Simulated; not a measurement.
Ti2Pd (MoSi2 or CaC2 type, space group No. 139) under volume change, DFT-PBE with PAW potentials, shape and atoms relaxed at each volume.

| V (Å³/atom) | E − E(relaxed) (meV/atom) | P (GPa) |
|---|---|---|
| 14.742 | 67.7 | 16.16 |
| 15.228 | 28.4 | 9.90 |
| 15.714 | … | … |
| 16.200 | 0.0 | -0.01 |
| 16.686 | 6.1 | -3.90 |
| 17.172 | 23.1 | -7.21 |
| 17.658 | … | … |

Q: Some entries are withheld; supply them.

A: 
- 17.658, E − E(relaxed) (meV/atom): 49.3
- 17.658, P (GPa): -10.04
- 15.714, E − E(relaxed) (meV/atom): 6.7
- 15.714, P (GPa): 4.55

Q: What does a third-order Birch–Murnaghan fit give for V₀, B₀ and B′?

A: V₀ = 16.20 Å³/atom, B₀ = 140 GPa, B′ = 4.3.

Space group I4/mmm (MoSi2 or CaC2 type). The workflow started from an entry of the Crystallography Open Database (COD). Its standing as an ambient phase is unchecked. The PBE relaxation kept the symmetry of its start; whether a distortion lowers the energy is not shown. The run is not spin-polarised.

Potentials: the later of the program's two PAW sets.
